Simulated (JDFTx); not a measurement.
YSi(010) slab cut from bulk YSi (space group Cmcm, indices of the conventional cell, lattice of the Materials Project entry mp-9972, not re-optimised): 8 atoms in 8 planes, a 1x1 cell of 16.43 Å² (|a| = 3.834, |b| = 4.287 Å), 9.0 Å between the outermost planes, Si outermost, slab composition Y4Si4, cell height 25.0 Å, 6×6×1 k mesh, Fermi smearing 0.01 Ha, no spin polarisation. Whether this polymorph is the ambient one wasn't checked.

Computed with JDFTx (a modified build): PBE, GBRV ultrasoft potentials, plane waves to 20/100 Ha. Vacuum. The outer atoms relax from bulk positions, keeping the cell's symmetry; the lattice is not PBE's own optimum in this code, and that strain can shift the moves by a few hundredths of an ångström. Input:

```
lattice \
  7.2445485577 0.0000000000 0.0000000000 \
  0.0000000000 8.1005000058 0.0000000000 \
  0.0000000000 0.0000000000 47.2431531156
coords-type Lattice
ion Si 0.2500000000 0.5000000000 -0.1794285450 1
ion Si 0.7500000000 0.0000000000 -0.0319224550 0
ion Si 0.2500000000 0.0000000000 0.0319224550 0
ion Si 0.7500000000 0.5000000000 0.1794285450 1
ion Y 0.7500000000 0.0000000000 -0.1519064180 1
ion Y 0.2500000000 0.5000000000 -0.0594445820 0
ion Y 0.7500000000 0.5000000000 0.0594445820 0
ion Y 0.2500000000 0.0000000000 0.1519064180 1
ion-species pseudo/si_pbe_v1.upf
ion-species pseudo/y_pbe_v1.4.upf
elec-cutoff 20 100
elec-ex-corr gga-PBE
coulomb-interaction Slab 001
coulomb-truncation-embed 0 0 0
kpoint-folding 6 6 1
elec-smearing Fermi 0.01
lcao-params 10
elec-n-bands 44
electronic-scf nIterations 100 energyDiffThreshold 1e-07
ionic-minimize nIterations 10 energyDiffThreshold 1e-5 knormThreshold 4e-4
dump-name vac.$VAR
dump End State Ecomponents EigStats BandEigs Forces ElecDensity IonicPositions Fillings Kpoints Dtot
```

### Question
How far do the free atoms of the upper face move along the normal, and how much energy is released?

### Answer
Si (atom 4) -0.16 Å, Y (atom 8) 0.19 Å (positive: outward). The free energy falls by 0.267 eV per cell, 130 mJ/m².
